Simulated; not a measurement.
The elements of this relaxed trial crystal are hidden behind letters.

```
lattice vectors (Å)
  -2.3927    2.3927    2.3927
   2.3927   -2.3927    2.3927
   2.3927    2.3927   -2.3927
fractional positions
X 0.0000 0.0000 0.0000
Z 0.0000 0.0000 0.5000
Z 0.0000 0.5000 0.0000
Z 0.5000 0.0000 0.0000
Z 0.5000 0.5000 0.5000
```

Method: DFT PBE, scalar-relativistic, plane waves, PAW. The final run on the 5-atom cell used 420 eV, a Γ-centred 12×12×12 mesh, 0.10 eV smearing and collinear spin.

```
Space group                                 : Im-3m (No. 229)
Conventional cell                           : a = 4.785 Å
Volume per atom                             : 10.96 Å³
Density                                     : 4.00 g/cm³
Energy over the elements                    : −1.35 eV/atom
Gap on the 12×12×12 mesh of the 5-atom cell : 0 eV (a metal)
Net moment per atom                         : 1.07 μB
```

Energies are uncorrected and count from the elements' standard states at the same level.

Q: X is a d-block element of period 4 and Z is a p-block element of period 2. Which elements are they?

A: X = Fe, Z = F, so the formula is FeF4. Density times volume gives a mean mass of 4.00 × 10.96/1.6605 = 26.4 u per atom, and this set has 26.4 u. Among the elements that the hints allow, noble gases aside, only these give it. Fe is surrounded by 8 F at 2.07 Å; F is surrounded by 2 Fe at 2.07 Å and 6 F at 2.39 Å.

In such compounds of Fe a zero gap at this level may well be an artefact, since no Hubbard U is applied. The magnetic state reached may not be the lowest. A structure relaxed within its symmetry needn't be a true minimum.

Wall-clock times with 5 atoms in the input, where recorded: PBE single point, 6.3 s; PBE cell relaxation (2 runs), 22 to 65 s each. They ran on one thread of Arm Neoverse V1. Launch command: `dft run input.yaml --threads 1 --pin off --max-ram 2048MiB --backend cpu --events-out ev --progress --plain --runs-dir out`. This isn't a like-for-like benchmark. The hosts were shared with other jobs. The program was a development build.
